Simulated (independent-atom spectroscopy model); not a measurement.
X-ray reflectivity of BN / SiC

Calculated: specular X-ray reflectivity by Parratt recursion with Névot-Croce roughness and Henke factors; no beam divergence or background; θ is the grazing angle of incidence, not 2θ. Photon energy 8047.8 eV; layers from the top.

| layer | density (g/cm³) | thickness (nm) | roughness of its top (nm) |
| --- | --- | --- | --- |
| BN | 1.91 | 3.48 | 0.86 |
| SiC | 3.21 | substrate | 0.93 |

```tsv
θ (°)	log₁₀ R
0.1	0.00
0.15	-0.01
0.2	-0.01
0.25	-0.04
0.3	-1.08
0.35	-1.67
0.4	-2.15
0.45	-2.60
0.5	-3.06
0.55	-3.56
0.6	-4.15
0.65	-4.81
0.7	-4.87
0.75	-4.59
0.8	-4.43
0.85	-4.36
0.9	-4.35
0.95	-4.37
1	-4.42
1.05	-4.50
1.1	-4.59
1.15	-4.71
1.2	-4.83
1.25	-4.97
1.3	-5.13
1.35	-5.29
1.4	-5.47
1.45	-5.67
1.5	-5.88
1.55	-6.11
1.6	-6.35
1.65	-6.62
1.7	-6.90
1.75	-7.21
1.8	-7.52
1.85	-7.82
1.9	-8.06
1.95	-8.20
2	-8.26
2.05	-8.31
```

The reflectivity stays below one half from 0.3° on. Away from its ends the grid shows 1 minimum deeper than 0.02 in log₁₀ R, and log₁₀ R is -8.3 at 2.05°.
